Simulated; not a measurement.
With DFT-PBEsol with PAW potentials, InP in the wurtzite structure (P6_3mc) relaxes to a = 4.149 Å, c = 6.809 Å. In has 4 nearest neighbours from 2.54 Å (tetrahedral); P has 4 nearest neighbours from 2.54 Å (tetrahedral). Its formation energy from the elements is -0.21 eV/atom, with no fitted shifts.

The Kohn–Sham gap is 0.64 eV (direct). The valence maximum lies at Γ and the conduction minimum at Γ. Gap from PBEsol with spin–orbit coupling: 0.61 eV. The electron mass is 0.050, 0.055, 0.055 mₑ (principal values).

An equation-of-state fit gives a bulk modulus of 66.5 GPa. The relaxed-ion elastic constants in GPa are C11 = 113, C12 = 48.9, C13 = 36.8, C33 = 130, C44 = 26.3. The elastic constants imply a Debye temperature near 292 K.

The workflow started from a Materials Project entry (that database holds measured and hypothetical structures alike); the Crystallography Open Database copy checked does not list it. It is not the phase usual at ambient conditions (space group No. 216). The PBEsol relaxation kept the symmetry of its start; whether a distortion lowers the energy is not shown. The references are the lowest solids computed at this level, not always the standard phases. Scalar-relativistic: spin–orbit coupling is off unless named, which matters more the heavier the elements.

Potentials: the later of the program's two PAW sets.
